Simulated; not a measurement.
K$_{2}$PtC$_{2}$ in space group P-3m1 (No. 164; K on 2d, Pt on 1b, C on 2c) under volume change, the unnamed program at the PBEsol level (PAW), shape and atoms relaxed at each volume.

```csv
V (Å³/atom),E − E(relaxed) (meV/atom),P (GPa),gap on the k-mesh (eV)
21.262,20.0,3.35,0.96
21.963,8.3,2.03,0.93
22.664,2.0,0.93,0.90
23.365,0.0,0.00,0.87
24.066,1.8,-0.78,0.85
24.767,6.7,-1.44,0.82
25.468,14.2,-2.00,0.80
```

**Question.** What does a third-order Birch–Murnaghan fit give for V₀, B₀ and B′?

**Answer.** V₀ = 23.37 Å³/atom, B₀ = 28.4 GPa, B′ = 4.7.

**Question.** How does the gap respond to pressure near equilibrium?

**Answer.** dE_g/d ln V ≈ -0.9 eV, so dE_g/dP = −(dE_g/d ln V)/B₀ ≈ 32 meV/GPa (for the gap sampled on this mesh).

The workflow started from a Materials Project entry (that database holds measured and hypothetical structures alike); the Crystallography Open Database copy checked does not list it. Its standing as an ambient phase is unchecked. The PBEsol relaxation kept the symmetry of its start; whether a distortion lowers the energy is not shown. No spin polarisation was allowed. Spin–orbit coupling is left out wherever it is not named.

Potentials: the later of the program's two PAW sets.
